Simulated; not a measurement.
What moves the field gradients of MoS2 with phosphorus replacing Mo?

Cell of run 1: a supercell of MoS2 (space group P6_3/mmc) built from a structure deposited in the COD, with all atoms left at the host's positions.

Space group P-6m2 (No. 187); a = 6.3380, c = 12.3240 Å, γ = 120.00°.

```
site  Wyckoff  site symmetry       x       y       z
   P       1a           -6m2  0.0000  0.0000  0.0000
 Mo2       3j            mm2  0.0000  0.5000  0.0000
 Mo5       3k            mm2  0.1667  0.8333  0.5000
 Mo8       1f           -6m2  0.6667  0.3333  0.5000
  S9       2g            3m.  0.0000  0.0000  0.3730
 S10       6n            .m.  0.0000  0.5000  0.3730
 S13       6n            .m.  0.1667  0.8333  0.8730
 S16       2i            3m.  0.6667  0.3333  0.8730
```

One atom of each set is listed.

Relaxed positions (PBE, cell held):

P (0.0000, 0.0000, 0.0000)
Mo2 (0.0007, 0.5003, 0.0000)
Mo5 (0.1667, 0.8333, 0.5000)
Mo8 (0.6667, 0.3333, 0.5000)
S9 (0.0000, 0.0000, 0.3740)
S10 (0.0000, 0.5000, 0.3737)
S13 (0.1641, 0.8359, 0.8777)
S16 (0.6667, 0.3333, 0.8736)

All runs are DFT with the program (plane waves and PAW, scalar-relativistic unless spin–orbit coupling is named, Γ-centred meshes, Fermi–Dirac smearing where given) in this cell, at cell charge +1.

Run 1: PBE, atoms at the host's positions; 420 eV, 4×4×2 k-points, smearing 0.01 eV.
Run 2: PBE, atoms relaxed; 420 eV, 4×4×2 k-points, smearing 0.01 eV.
Run 3: r2SCAN, at the relaxed atoms; 500 eV, 4×4×2 k-points, smearing 0.01 eV.

| run | P V_zz (η) | Mo2 V_zz (η) | Mo8 V_zz (η) | S10 V_zz (η) | S13 V_zz (η) |
| --- | --- | --- | --- | --- | --- |
| 1 | -1.39 (0.00) | -10.73 (0.20) | -6.44 (0.00) | -4.58 (0.01) | 4.86 (0.94) |
| 2 | -1.67 (0.00) | -10.91 (0.41) | -6.68 (0.00) | -4.79 (0.01) | 5.55 (0.97) |
| 3 | ? | ? | ? | ? | ? |

V_zz in 10²¹ V/m²; 5 of the 8 sets of like atoms are followed.

Problem. Estimate the row of run 3.

Solution. P: -1.57 (0.00); Mo2: -11.43 (0.31); Mo8: -6.74 (0.00); S10: -4.84 (0.01); S13: 5.93 (0.93). It lies nearest to run 2, from whose tensors on these sites it differs by 0.68 at most (largest principal value of the difference, on Mo2). Taken one at a time, the positions of the atoms (as given or relaxed) move the tensors on these sites by up to 1.23 (largest principal value of the change, on Mo2), the functional (r2SCAN with its higher cutoff) by 0.68 (Mo2). Without a gap such differences can lie within the error of the k-mesh, so this order isn't firm.

The defect repeats with the cell of 24 atoms, so it feels its images: sites between two images don't show the values beside a lone defect, and zeros or small values of η there can come from the images' arrangement. Mo and S carry a gradient in the pure host already, so the values there aren't the defect's effect alone. A uniform background compensates the cell's charge. Without spin–orbit coupling (the program notes it for Mo) the gradients can shift by some per cent, and by up to a factor of two, as the program warns. The relaxation keeps the site symmetry -6m2 of the start, so the impurity can't leave its site; a distortion that would localise the partly filled state isn't explored. In run 1 the atoms aren't at the calculated equilibrium (largest force 0.80 eV/Å). In runs 1, 2, 3 the defect cell has no gap above 0.1 eV, so the values hang on the smearing and the k-mesh. The run isn't spin-polarised, and a state with spin may lie lower.

Timing: 3 timed runs behind this (inputs of 24 atoms) took 73 s to 3.7 min of wall time each, on one thread of Arm Neoverse V1. Launch command: `dft run input.yaml --threads 1 --pin off --max-ram 3072MiB --backend cpu --events-out ev --progress --plain --runs-dir out`. The machines were shared, and the program was a development build.
